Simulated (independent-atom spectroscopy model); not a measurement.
Simulated: specular X-ray reflectivity by Parratt recursion with Névot-Croce roughness and Henke factors; no beam divergence or background; θ is the grazing angle of incidence, not 2θ. Photon energy 8047.8 eV (λ = 1.5406 Å).

Question: A film of La₂O₃ lies on InP (density 4.81 g/cm³, roughness 0.56 nm). What thickness, density and surface roughness give this curve?

```tsv
θ (°)	log₁₀ R
0.09	-0.04
0.13	-0.05
0.17	-0.08
0.21	-0.10
0.25	-0.15
0.29	-0.23
0.33	-0.46
0.37	-0.96
0.41	-1.17
0.45	-1.49
0.49	-1.77
0.53	-1.80
0.57	-2.01
0.61	-2.30
0.65	-2.32
0.69	-2.37
0.73	-2.61
0.77	-2.80
0.81	-2.76
0.85	-2.82
0.89	-3.05
0.93	-3.20
0.97	-3.13
1.01	-3.19
1.05	-3.41
1.09	-3.55
1.13	-3.48
1.17	-3.52
1.21	-3.73
1.25	-3.87
1.29	-3.80
1.33	-3.82
1.37	-4.00
1.41	-4.16
1.45	-4.10
1.49	-4.10
1.53	-4.26
1.57	-4.44
1.61	-4.40
1.65	-4.37
```

Answer: The curve was made with thickness 26 nm, density 6.1 g/cm³ and roughness 0.45 nm. In a fit the fringe spacing fixes the thickness, the fringe contrast, and the critical angle where the film's is the higher one, the density, and the decay at high angle the roughness. Three successive clear minima on this grid, from 1.25° to 1.57°, give λ/(2Δsin θ) ≈ 28 nm without a refraction correction.
